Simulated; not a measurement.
Input, command and steps of a relaxation.

```yaml
crystal:
  lattice:
    - [-3.6096851286, 3.6096851286, 3.6096851286]
    - [3.6096851286, -3.6096851286, 3.6096851286]
    - [3.6096851286, 3.6096851286, -3.6096851286]
  atoms:
    - { symbol: Pb, position: [0.0, 0.0, 0.0] }
    - { symbol: Cl, position: [0.344, 0.344, 0.344] }
    - { symbol: Cl, position: [0.656, 0.0, 0.0] }
    - { symbol: Cl, position: [0.0, 0.0, 0.656] }
    - { symbol: Cl, position: [0.0, 0.656, 0.0] }
basis:
  ecutwfc: 420
kpoints:
  mp_grid: { grid: [4, 4, 4] }
hamiltonian:
  xc: pbe
scf:
  occupations: { method: gaussian, width: 0.1 }
  lower_state_search: "off"
output:
  forces: true
  stress: true
  eigenvalues: true
relax:
  adjacent_minimum: "off"
  f_tol: 0.04
  max_steps: 70
  cell: { stress_tol: 0.4 }
```

```bash
dft run input.yaml --threads 1 --pin off --max-ram 2560MiB --backend cpu --events-out ev --progress --plain --runs-dir out
```

Computed with an electronic-structure code, DFT PBE, scalar-relativistic, plane waves, PAW.

Of 6 frames 6 are shown, positions in Å and forces in eV/Å; the SCF threshold varies from step to step. Steps run on the plane waves of an earlier cell, with a Pulay correction in the pressure. The basis is chosen afresh for the last frame, the zero of the energies, and at times for earlier ones too; energy and pressure step there, also at an unchanged geometry.

```xyz
5
Lattice="-3.6097 3.6097 3.6097 3.6097 -3.6097 3.6097 3.6097 3.6097 -3.6097" Properties=species:S:1:pos:R:3:forces:R:3 pbc="T T T" step=1 free_energy_over_end_meV_per_atom=522.38 pressure_GPa=14.86
Pb    0.0000    0.0000    0.0000    0.0000    0.0000    0.0000
Cl    1.2417    1.2417    1.2417    3.4046    3.4046    3.4046
Cl   -2.3680    2.3680    2.3680    3.4046   -3.4046   -3.4046
Cl    2.3680    2.3680   -2.3680   -3.4046   -3.4046    3.4046
Cl    2.3680   -2.3680    2.3680   -3.4046    3.4046   -3.4046
5
Lattice="-3.6721 3.6721 3.6721 3.6721 -3.6721 3.6721 3.6721 3.6721 -3.6721" Properties=species:S:1:pos:R:3:forces:R:3 pbc="T T T" step=2 free_energy_over_end_meV_per_atom=17.41 pressure_GPa=1.34
Pb    0.0000    0.0000    0.0000    0.0000    0.0000    0.0000
Cl    1.3788    1.3788    1.3788    0.1772    0.1772    0.1772
Cl   -2.2933    2.2933    2.2933    0.1772   -0.1772   -0.1772
Cl    2.2933    2.2933   -2.2933   -0.1772   -0.1772    0.1772
Cl    2.2933   -2.2933    2.2933   -0.1772    0.1772   -0.1772
5
Lattice="-3.7535 3.7535 3.7535 3.7535 -3.7535 3.7535 3.7535 3.7535 -3.7535" Properties=species:S:1:pos:R:3:forces:R:3 pbc="T T T" step=3 free_energy_over_end_meV_per_atom=7.31 pressure_GPa=0.55
Pb    0.0000    0.0000    0.0000    0.0000    0.0000    0.0000
Cl    1.3895    1.3895    1.3895    0.0520    0.0520    0.0520
Cl   -2.3640    2.3640    2.3640    0.0520   -0.0520   -0.0520
Cl    2.3640    2.3640   -2.3640   -0.0520   -0.0520    0.0520
Cl    2.3640   -2.3640    2.3640   -0.0520    0.0520   -0.0520
5
Lattice="-3.8497 3.8497 3.8497 3.8497 -3.8497 3.8497 3.8497 3.8497 -3.8497" Properties=species:S:1:pos:R:3:forces:R:3 pbc="T T T" step=4 free_energy_over_end_meV_per_atom=2.32 pressure_GPa=0.05
Pb    0.0000    0.0000    0.0000    0.0000    0.0000    0.0000
Cl    1.3968    1.3968    1.3968   -0.0268   -0.0268   -0.0268
Cl   -2.4528    2.4528    2.4528   -0.0268    0.0268    0.0268
Cl    2.4528    2.4528   -2.4528    0.0268    0.0268   -0.0268
Cl    2.4528   -2.4528    2.4528    0.0268   -0.0268    0.0268
5
Lattice="-3.9197 3.9197 3.9197 3.9197 -3.9197 3.9197 3.9197 3.9197 -3.9197" Properties=species:S:1:pos:R:3:forces:R:3 pbc="T T T" step=5 free_energy_over_end_meV_per_atom=0.80 pressure_GPa=-0.06
Pb    0.0000    0.0000    0.0000    0.0000    0.0000    0.0000
Cl    1.3977    1.3977    1.3977   -0.0329   -0.0329   -0.0329
Cl   -2.5220    2.5220    2.5220   -0.0329    0.0329    0.0329
Cl    2.5220    2.5220   -2.5220    0.0329    0.0329   -0.0329
Cl    2.5220   -2.5220    2.5220    0.0329   -0.0329    0.0329
5
Lattice="-3.9197 3.9197 3.9197 3.9197 -3.9197 3.9197 3.9197 3.9197 -3.9197" Properties=species:S:1:pos:R:3:forces:R:3 pbc="T T T" step=6 free_energy_over_end_meV_per_atom=0.00 pressure_GPa=-0.04
Pb    0.0000    0.0000    0.0000    0.0000    0.0000    0.0000
Cl    1.3977    1.3977    1.3977   -0.0332   -0.0332   -0.0332
Cl   -2.5220    2.5220    2.5220   -0.0332    0.0332    0.0332
Cl    2.5220    2.5220   -2.5220    0.0332    0.0332   -0.0332
Cl    2.5220   -2.5220    2.5220    0.0332   -0.0332    0.0332
```

The start puts this composition into another compound's structure type, which needn't suit it. At the end the space group is I-43m (tolerance 0.05 Å).

Time: 12 s on 1 thread of Intel(R) Xeon(R) 6975P-C (Granite Rapids), on a shared host, peak memory 0.45 GiB.

The k mesh is coarse. Spin–orbit coupling is left out, which can shift energies with elements as heavy as these. The cell holds molecules, and where no dispersion correction was added their binding is poorly described.